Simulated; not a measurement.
Input and command of a plane-wave DFT calculation:

```yaml
crystal:
  lattice:
    - [0.0, 3.1925443332, 2.8315948373]
    - [2.9747471266, 0.0, 2.8315948373]
    - [2.9747471266, 3.1925443332, 0.0]
  atoms:
    - { symbol: Ti, position: [0.4068106004, 0.0931893996, 0.9068106004], spin: 1.0 }
    - { symbol: Ti, position: [0.0931893996, 0.4068106004, 0.5931893996], spin: 1.0 }
    - { symbol: O, position: [0.0, 0.0, 0.5] }
    - { symbol: O, position: [0.5, 0.5, 0.0] }
    - { symbol: O, position: [0.0847271382, 0.0847271382, 0.9152728618] }
basis:
  ecutwfc: 420
kpoints:
  mp_grid: { grid: [6, 6, 6] }
hamiltonian:
  xc: pbe
scf:
  occupations: { method: gaussian, width: 0.1 }
  lower_state_search: "off"
output:
  forces: true
  stress: true
  eigenvalues: true
  populations: true
magnetization:
  spin_polarized: true
relax:
  adjacent_minimum: "off"
  f_tol: 0.04
  max_steps: 70
  cell: { stress_tol: 0.4 }
```

```bash
dft run input.yaml --threads 1 --pin off --max-ram 2560MiB --backend cpu --events-out ev --progress --plain --runs-dir out
```

Processor: Arm Neoverse V1, 1 thread, on a host shared with other jobs.

How long does it run, and how much memory does it take?

About 14 min on 1 thread of Arm Neoverse V1, on a shared host, peak memory 0.47 GiB. It solves 27 bands at 46 k points (the mesh reduced by the symmetry that the task leaves, which can be less than the crystal's) with about 1443 plane waves (on the last cell), in 387 SCF iterations over 26 ionic steps.
